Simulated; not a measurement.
BaSi:
```
BaSi
1.0
    2.53487    -6.00873     0.00000
    2.53487     6.00873     0.00000
    0.00000     0.00000     4.14989
Ba Si
2 2
Cartesian
  2.53487   4.33775   3.11242
  2.53487  -4.33775   1.03747
  2.53487   0.69247   3.11242
  2.53487  -0.69247   1.03747
```

Relaxed with r²SCAN. Special points in fractions of this cell's reciprocal vectors: Γ (0.000, 0.000, 0.000); Y (-0.500, 0.500, 0.000); C0 (-0.294, 0.706, 0.000); Σ0 (0.294, 0.294, 0.000); Z (0.000, 0.000, 0.500); A0 (0.294, 0.294, 0.500); E0 (-0.294, 0.706, 0.500); T (-0.500, 0.500, 0.500); S (0.000, 0.500, 0.000); R (0.000, 0.500, 0.500).

Q: List the band energies nearest the Fermi level at these points for DFT-r²SCAN with PAW potentials.

A: In eV from the Fermi level; about four levels below and three above (degenerate sets whole), none deeper than 8.9 eV; points with the same levels are listed once.

| k | below | above |
|---|---|---|
| Γ | -2.30 -2.11 -1.67 -0.75 | 1.18 1.36 2.09 |
| Y | -2.20 -1.36 -0.48 -0.15 | 1.56 1.89 2.04 |
| C0 | -2.91 -2.47 -1.19 -1.13 | 0.68 0.82 1.84 |
| Z | -2.42 -2.42 -1.92 -1.92 | 0.25 0.25 3.08 3.08 |
| A0 | -2.68 -2.68 -1.13 -1.13 | 0.90 0.90 2.52 2.52 |
| T | -2.64 -2.64 -1.55 -1.55 | 0.81 0.81 1.60 1.60 |
| S | -3.00 -2.47 -1.41 -1.02 | 0.75 1.19 1.57 |
| R | -2.52 -2.52 -1.25 -1.25 | 0.80 0.80 3.41 3.41 |

Space group Cmcm. The workflow started from a Materials Project entry (that database holds measured and hypothetical structures alike); the Crystallography Open Database files this formula in space group No. 63, but the cells were not matched. Its standing as an ambient phase is unchecked. The r²SCAN relaxation kept the symmetry of its start; its stability against distortions is not shown here. Scalar-relativistic: spin–orbit coupling is off unless named, which matters more the heavier the elements.

Potentials: the later of the program's two PAW sets.
